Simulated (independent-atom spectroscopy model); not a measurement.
Computed as the mass-weighted sum of elemental attenuation coefficients from the Elam tables. Densities come from database cells, mostly DFT-relaxed, and some compounds are hypothetical. Photon energy 122.1 keV.

Question: Order these materials by μ/ρ (cm²/g), smallest first.
A. Er₆Fe₂₃ (8.896 g/cm³)
B. LaNiGe₂ (7.372 g/cm³)
C. Li₅Co₈O₁₆ (4.389 g/cm³)
D. K₂Se₅ (3.685 g/cm³)
E. SbRh₂ (11.414 g/cm³)
F. NiAsRh (10.032 g/cm³)

Answer: C (0.2240), D (0.3667), F (0.5435), B (0.7642), E (0.8904), A (1.097).
